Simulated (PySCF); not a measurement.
A molecule has these computed properties:

```
Property                                                                                                 Value
--------------------------------------------------------------------------------------------------  ----------
mean static polarisability (PBE/def2-TZVPD, PySCF; gas phase, geometry r2SCAN-D4/def2-TZVPD)        56.0 bohr³
dipole moment (r2SCAN/def2-TZVPD, PySCF; gas phase, geometry r2SCAN-D4/def2-TZVPD)                      3.47 D
dipole moment (CAM-B3LYP/def2-TZVPD, PySCF; gas phase, geometry r2SCAN-D4/def2-TZVPD)                   3.71 D
mean static polarisability (r2SCAN/def2-TZVPD, PySCF; gas phase, geometry r2SCAN-D4/def2-TZVPD)     54.7 bohr³
dipole moment (ωB97X/def2-TZVPD, PySCF; gas phase, geometry r2SCAN-D4/def2-TZVPD)                       3.80 D
mean static polarisability (ωB97X/def2-TZVPD, PySCF; gas phase, geometry r2SCAN-D4/def2-TZVPD)      54.9 bohr³
mean static polarisability (CAM-B3LYP/def2-TZVPD, PySCF; gas phase, geometry r2SCAN-D4/def2-TZVPD)  54.4 bohr³
dipole moment (PBE/def2-TZVPD, PySCF; gas phase, geometry r2SCAN-D4/def2-TZVPD)                         3.27 D
```

Question: Identify it.
(A) C2HCl2 (SMILES [CH]=C(Cl)Cl, multiplicity 2)
(B) CdTe (SMILES [Cd]=[Te])
(C) CdCl (SMILES [Cl][Cd], multiplicity 2)
(D) BrClFGa (SMILES [F][Ga]([Cl])[Br])

Answer: C, CdCl (SMILES [Cl][Cd], multiplicity 2). The others differ: CdTe (SMILES [Cd]=[Te]) has mean static polarisability 95.5 bohr³ (PBE/def2-TZVPD, PySCF; gas phase, geometry PBE0-D3(BJ)/def2-TZVP) and dipole moment 4.56 D (PBE/def2-TZVPD, PySCF; gas phase, geometry PBE0-D3(BJ)/def2-TZVP); C2HCl2 (SMILES [CH]=C(Cl)Cl, multiplicity 2) has dipole moment 1.07 D (PBE/def2-TZVPD, PySCF; gas phase, geometry PBE0-D3(BJ)/def2-SVP) and dipole moment 1.27 D (CAM-B3LYP/def2-TZVPD, PySCF; gas phase, geometry PBE0-D3(BJ)/def2-SVP); BrClFGa (SMILES [F][Ga]([Cl])[Br]) has dipole moment 1.07 D (PBE/def2-TZVPD, PySCF; gas phase, geometry B3LYP-D3(BJ)/def2-SVP) and mean static polarisability 65.5 bohr³ (PBE/def2-TZVPD, PySCF; gas phase, geometry B3LYP-D3(BJ)/def2-SVP).
